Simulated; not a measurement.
MgF₂:
```
MgF2
1.0
    4.93536     0.00000     0.00000
    0.00000     4.93536     0.00000
    0.00000     0.00000     4.93536
Mg F
4 8
Direct
  0.00000   0.50000   0.50000
  0.50000   0.50000   0.00000
  0.50000   0.00000   0.50000
  0.00000   0.00000   0.00000
  0.34101   0.15899   0.84101
  0.65899   0.84101   0.15899
  0.15899   0.84101   0.34101
  0.84101   0.15899   0.65899
  0.84101   0.34101   0.15899
  0.15899   0.65899   0.84101
  0.65899   0.65899   0.65899
  0.34101   0.34101   0.34101
```

Relaxed with r²SCAN.

**Question.** Decompose the optical modes at the zone centre into irreducible representations, and say which are infrared and Raman allowed.

**Answer.** Point group m-3: Γ_opt = Ag + 2Au + Eg + 2Eu + 3Tg + 5Tu. Infrared: Tu. Raman: Ag, Eg, Tg.

**Question.** Assign frequencies (DFPT, DFT-r²SCAN with PAW potentials; without the LO–TO term).

**Answer.** Tu 126, Ag 197, Tg 241, Au 243, Eu 264, Eg 285, Tu 287, Au 314, Tu 365, Tg 378, Tu 423, Tg 441, Eu 450, Tu 467 cm⁻¹.

Space group Pa-3. The first step of the workflow began from a Materials Project structure, measured or hypothetical; the Crystallography Open Database copy checked does not list it. It is not the phase usual at ambient conditions (space group No. 136). The cell was relaxed with r²SCAN under the symmetry of its start; whether a distortion lowers the energy is not shown.

Potentials: the later of the program's two PAW sets.
